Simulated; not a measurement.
A run. Input:

Input:
```yaml
crystal:
  lattice:
    - [6.9460161622, 2.0620139021, 0.0]
    - [-6.9460161622, 2.0620139021, 0.0]
    - [-5.9290771238, 0.0, 10.8628392538]
  atoms:
    - { symbol: La, position: [0.3808307705, 0.6191692295, 0.0556312124] }
    - { symbol: La, position: [0.6191692295, 0.3808307705, 0.9443687876] }
    - { symbol: La, position: [0.3721413952, 0.6278586048, 0.6009639464] }
    - { symbol: La, position: [0.6278586048, 0.3721413952, 0.3990360536] }
    - { symbol: La, position: [0.8461974536, 0.1538025464, 0.2932806033] }
    - { symbol: La, position: [0.1538025464, 0.8461974536, 0.7067193967] }
    - { symbol: Sb, position: [0.8772573417, 0.1227426583, 0.8171075024] }
    - { symbol: Sb, position: [0.1227426583, 0.8772573417, 0.1828924976] }
    - { symbol: O, position: [0.8106109589, 0.1893890411, 0.0890880933] }
    - { symbol: O, position: [0.1893890411, 0.8106109589, 0.9109119067] }
    - { symbol: O, position: [0.5641555229, 0.4358444771, 0.7018990422] }
    - { symbol: O, position: [0.4358444771, 0.5641555229, 0.2981009578] }
    - { symbol: O, position: [0.8390761972, 0.1609238028, 0.4882814671] }
    - { symbol: O, position: [0.1609238028, 0.8390761972, 0.5117185329] }
kpoints:
  mp_grid: { grid: [7, 7, 3] }
hamiltonian:
  xc: r2scan
  pseudopotentials: { kind: paw }
scf:
  occupations: { method: gaussian, width: 0.01 }
relax:
  f_tol: 0.01
  max_steps: 60
  cell: { stress_tol: 0.008 }
output: { eigenvalues: true }
```

Output (shortened):

```
Pseudopotential: La, paw, valence charge 11
Pseudopotential: Sb, paw, valence charge 15
Pseudopotential: O, paw, valence charge 6
Functional definition: r2SCAN
Crystal: 14 atoms, lattice volume = 311.172 Å³
Basis set: ecut = 500 eV, 7901 PW (Γ), exchange–correlation on 216×216×384 points (64 copies of the dense FFT grid, shifted against one another)
Bands: 80, of which v1, the nominal top of the filled ones, is band 66 counted from 1 (65 counted from 0)
Symmetry: 4 space group operations
Space group: C2/m (ITA 12), of the structure as read, at distance tolerance 6.8e-5 Å
k-points: 44 of 147
SCF 1 converged in 9 iterations: F = -54025.441980 eV  dr2 = 8.00e-8
relax step   1: F+E_penalty+E_count = -54025.44197994 eV  Δ(F+E_penalty+E_count) = +0.000e0 eV  max|allowed force component| = 1.784e-2 eV/Å  Δτ_max = 0.0000 Å  P = -0.017 GPa  Ω = 311.172 Å³  (9 SCF iters, dr2 threshold 1.00e-7 eV, accepted)
Crystal: 14 atoms, lattice volume = 311.056 Å³
SCF 2 converged in 6 iterations: F = -54025.441994 eV  dr2 = 1.54e-8
relax step   2: F+E_penalty+E_count = -54025.44199366 eV  Δ(F+E_penalty+E_count) = -1.372e-5 eV  max|allowed force component| = 2.780e-2 eV/Å  Δτ_max = 0.0069 Å  P = +0.038 GPa  Ω = 311.056 Å³  energy of the carried Pulay correction = +3.157e-5 eV  (6 SCF …
Crystal: 14 atoms, lattice volume = 311.127 Å³
SCF 3 converged in 10 iterations: F = -54025.442129 eV  dr2 = 2.62e-12
relax step   3: F+E_penalty+E_count = -54025.44212925 eV  Δ(F+E_penalty+E_count) = -1.493e-4 eV  max|allowed force component| = 5.003e-3 eV/Å  Δτ_max = 0.0034 Å  P = +0.006 GPa  Ω = 311.127 Å³  energy of the carried Pulay correction = +1.223e-5 eV  (10 SCF iters, accepted)
Crystal: 14 atoms, lattice volume = 311.157 Å³
Basis set: ecut = 500 eV, 7905 PW (Γ), exchange–correlation on 216×216×384 points (64 copies of the dense FFT grid, shifted against one another)
SCF 4 converged in 8 iterations: F = -54025.442147 eV  dr2 = 3.86e-10
relax step   4: F+E_penalty+E_count = -54025.44214670 eV  Δ(F+E_penalty+E_count) = -1.746e-5 eV  max|allowed force component| = 5.309e-3 eV/Å  Δτ_max = 0.0050 Å  P = -0.013 GPa  Ω = 311.157 Å³  energy of the carried Pulay correction = +4.076e-6 eV  (8 SCF …
Crystal: 14 atoms, lattice volume = 311.160 Å³
SCF 5 converged in 7 iterations: F = -54025.442152 eV  dr2 = 3.00e-10
relax step   5: F+E_penalty+E_count = -54025.44215159 eV  Δ(F+E_penalty+E_count) = -4.882e-6 eV  max|allowed force component| = 3.094e-3 eV/Å  Δτ_max = 0.0015 Å  P = -0.011 GPa  Ω = 311.160 Å³  energy of the carried Pulay correction = +3.173e-6 eV  (7 SCF …
Crystal: 14 atoms, lattice volume = 311.109 Å³
SCF 6 converged in 7 iterations: F = -54025.442172 eV  dr2 = 3.72e-10
relax step   6: F+E_penalty+E_count = -54025.44217166 eV  Δ(F+E_penalty+E_count) = -2.007e-5 eV  max|allowed force component| = 2.979e-3 eV/Å  Δτ_max = 0.0010 Å  P = +0.004 GPa  Ω = 311.109 Å³  energy of the carried Pulay correction = +1.718e-5 eV  (7 SCF …
Crystal: 14 atoms, lattice volume = 311.130 Å³
SCF 7 converged in 7 iterations: F = -54025.442168 eV  dr2 = 3.85e-11
relax step   7: F+E_penalty+E_count = -54025.44216830 eV  Δ(F+E_penalty+E_count) = +3.356e-6 eV  max|allowed force component| = 2.053e-4 eV/Å  Δτ_max = 0.0005 Å  P =  0.000 GPa  Ω = 311.130 Å³  energy of the carried Pulay correction = +1.147e-5 eV  (7 SCF …
Crystal: 14 atoms, lattice volume = 311.130 Å³
SCF 8 converged in 5 iterations: F = -54025.442154 eV  dr2 = 2.52e-12
relax step   8: F+E_penalty+E_count = -54025.44215422 eV  Δ(F+E_penalty+E_count) = +1.408e-5 eV  max|allowed force component| = 2.061e-4 eV/Å  Δτ_max = 0.0000 Å  P =  0.000 GPa  Ω = 311.130 Å³  stress off target by 2.07e-3 GPa  SCF on the basis re-selected at …
SCF converged after 5 iterations
Stability not checked: this state was not tested for a lower state beside it, because too few of the mixer's solves of this state at the end of the SCF gave a …
Free energy (F): -54025.442154 eV
Harris-Foulkes:  -54025.442154 eV  (|F-HF|=2.18e-11)
Internal energy: -54025.442154 eV  (E = F + TS)
E sigma→0 (E₀):  -54025.442154 eV
Fermi energy:    11.484309 eV
--- Per-component energies (eV) ---
  E_band       = -594.856558
  E_kinetic    = 2625.256527
  E_local      = -7571.061927  (includes V_loc(G=0)·N_el)
  E_nonlocal   = 1582.384196
  E_hartree    = 3049.272267
  E_xc         = -1494.563333
  E_vxc        = -1810.933488  (∫ρ·V_xc dr)
  E_paw        = -42796.440080  (= ΣΔE_a)
  E_vpaw       = -1623.133120  (= ΣTr[D̂ρ^β])
  E_aug_tail   = 0.006105  (compensation charges beyond the density's cutoff)
  E_vtau       = 104.080639  (kinetic-family band-sum trace: ∫τ·v_τ [+ j·A + Jᵃ·Aᵃ] dr)
  E_ewald      = -9421.527413
  E_core_change = 1.231503  (= ΣΔE_core)
  E_smearing   =  0.000000  (= −TS)
  E_closure    =  0.000000  (closes the sum)
  Σ components = -54025.442154   (vs F -54025.442154, Δ=0.00e0)
--- Forces (eV/Å), atoms counted from 1 ---
  atom   1  La     0.00019289     0.00000000     0.00012075
  atom   2  La    -0.00019289     0.00000000    -0.00012075
  atom   3  La    -0.00007503     0.00000000     0.00004699
  atom   4  La     0.00007503     0.00000000    -0.00004699
  atom   5  La    -0.00012146     0.00000000    -0.00016546
  atom   6  La     0.00012146     0.00000000     0.00016546
  atom   7  Sb    -0.00013162     0.00000000     0.00016912
  atom   8  Sb     0.00013162     0.00000000    -0.00016912
  atom   9  O      0.00008723     0.00000000     0.00000971
  atom  10  O     -0.00008723     0.00000000    -0.00000971
  atom  11  O      0.00000503     0.00000000    -0.00002947
  atom  12  O     -0.00000503     0.00000000     0.00002947
  atom  13  O      0.00020608     0.00000000    -0.00014703
  atom  14  O     -0.00020608     0.00000000     0.00014703
  max |Σ_I F_I| component: 0.0 eV/Å
--- Stress (GPa, compression-positive) ---
       -0.000888       0.000000       0.001051
        0.000000       0.001083       0.000000
        0.001051       0.000000      -0.001132
  P = ⅓ Tr σ = -0.0003 GPa (-0.003 kbar)
--- Band table (eV; the first three rows and the last of 44) ---
  k-point 0: bands = ["-22.9317", "-22.8655", "-22.8064", "-22.7584", "-22.7022", "-22.6850", "-17.4155", "-17.4143", "-17.4106", "-17.4103", "-17.4046", "-17.4044", "-17.4026", "-17.3993", "-17.3906", "-17.3900", "-10.1518", "-9.9199", "-9.8958", "-9.4374", …
  k-point 1: bands = ["-22.9229", "-22.8842", "-22.7912", "-22.7635", "-22.6980", "-22.6893", "-17.4155", "-17.4143", "-17.4107", "-17.4103", "-17.4046", "-17.4044", "-17.4026", "-17.3993", "-17.3906", "-17.3900", "-10.1320", "-10.0552", "-9.7374", "-9.4573", …
  k-point 2: bands = ["-22.9140", "-22.8539", "-22.7974", "-22.7565", "-22.6987", "-22.6807", "-17.4158", "-17.4148", "-17.4107", "-17.4102", "-17.4049", "-17.4048", "-17.4019", "-17.3983", "-17.3896", "-17.3892", "-10.1867", "-9.9964", "-9.9280", "-9.5617", …
  k-point 43: bands = ["-22.9105", "-22.8671", "-22.8025", "-22.7682", "-22.7105", "-22.6920", "-17.4155", "-17.4143", "-17.4107", "-17.4103", "-17.4046", "-17.4044", "-17.4026", "-17.3993", "-17.3905", "-17.3900", "-10.0943", "-9.8053", "-9.7552", "-9.6277", …
--- Relaxed structure (7 steps of the walk, 6 accepted, 1 SCFs on fresh bases) ---
  F+E_penalty+E_count = -54025.44215422 eV   max|allowed force component| = 2.061e-4 eV/Å   (the final SCF, on the basis selected at the relaxed cell)
  cell:  # Å, volume = 311.1298 Å³
    - [6.9470453134905625, 2.0620999406860028, -0.002218615208070505]
    - [-6.9470453134905625, 2.0620999406860028, 0.002218615208070505]
    - [-5.933425282088124, 1.324428160960687e-19, 10.861193057434942]
  atoms:
    - { symbol: La, position: [0.38074978910433427, 0.6192502108956657, 0.055685208840773236] }
    - { symbol: La, position: [0.6192502108956657, 0.3807497891043343, 0.9443147911592268] }
    - { symbol: La, position: [0.37202775880006334, 0.6279722411999367, 0.6011000615358428] }
    - { symbol: La, position: [0.6279722411999367, 0.37202775880006334, 0.39889993846415717] }
    - { symbol: La, position: [0.8463790919362799, 0.15362090806372009, 0.29344207899178293] }
    - { symbol: La, position: [0.15362090806372009, 0.8463790919362799, 0.7065579210082171] }
    - { symbol: Sb, position: [0.8769652720132309, 0.12303472798676907, 0.8170205183045769] }
    - { symbol: Sb, position: [0.12303472798676911, 0.8769652720132308, 0.1829794816954234] }
    - { symbol: O, position: [0.810481514353725, 0.18951848564627505, 0.08906324783901054] }
    - { symbol: O, position: [0.18951848564627516, 0.8104815143537247, 0.9109367521609898] }
    - { symbol: O, position: [0.5639476299044044, 0.43605237009559555, 0.7023284204844819] }
    - { symbol: O, position: [0.4360523700955956, 0.5639476299044044, 0.2976715795155182] }
    - { symbol: O, position: [0.8393162501471769, 0.1606837498528231, 0.48836245299126696] }
    - { symbol: O, position: [0.1606837498528232, 0.8393162501471768, 0.511637547008733] }
```

Cost: about 25 core-minutes (a rough figure) on shared cores.

The first step of the workflow began from a Materials Project structure, measured or hypothetical; the Crystallography Open Database files this formula in space group No. 12, but the cells were not matched. Whether it is the stable phase at ambient conditions was not checked. The r²SCAN relaxation kept the symmetry of its start; whether a distortion lowers the energy is not shown. Spin–orbit coupling is left out wherever it is not named.

Potentials: the later of the program's two PAW sets.

The program is a plane-wave DFT code.
